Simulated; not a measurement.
YSiNO2:
```xyz
5
Lattice="3.5748 0.0000 0.0000 0.0000 3.5748 0.0000 0.0000 0.0000 3.6848" Properties=species:S:1:pos:R:3 pbc="T T T"
Y      0.0000     0.0000     1.8424
Si     1.7874     1.7874     0.0000
N      1.7874     1.7874     1.8424
O      1.7874     0.0000     0.0000
O      0.0000     1.7874     0.0000
```

x, y and z are the axes in which the lattice vectors are written.

Problem. Give the high-frequency dielectric tensor and the Born effective charge tensors of the independent atoms from DFPT, DFT-PBEsol with PAW potentials.

Solution. 
ε∞:
```
6.04  0.00  0.00
0.00  6.04  0.00
0.00  0.00  5.29
```
Z* of atom 1 (Y), rows: field, columns: displacement, in e:
```
4.64  0.00  0.00
0.00  4.64  0.00
0.00  0.00  3.89
```
Z* of atom 2 (Si), rows: field, columns: displacement, in e:
```
3.95  0.00  0.00
0.00  3.95  0.00
0.00  0.00  4.32
```
Z* of atom 3 (N), rows: field, columns: displacement, in e:
```
-3.25   0.00   0.00
 0.00  -3.25   0.00
 0.00   0.00  -3.35
```
Z* of atom 4 (O), rows: field, columns: displacement, in e:
```
-2.07   0.00   0.00
 0.00  -3.27   0.00
 0.00   0.00  -2.43
```

Born charges measure polarisation by displacement and can exceed static charges by far.

Space group P4/mmm. The start of the workflow was typed in or built on a structure type; neither database checked (COD, Materials Project) lists it. COD files the formula under space group No. 15, 63, so this cell is another polymorph or a model. Whether it is the stable phase at ambient conditions was not checked. The PBEsol relaxation kept the symmetry of its start. At this level the phase is dynamically unstable (imaginary phonons). The run is not spin-polarised. Spin–orbit coupling is left out wherever it is not named.

Potentials: the earlier of the program's two PAW sets. The files were generated under PBE; for other functionals the program regenerates the frozen cores, and for LDA and PBEsol the local potential too.
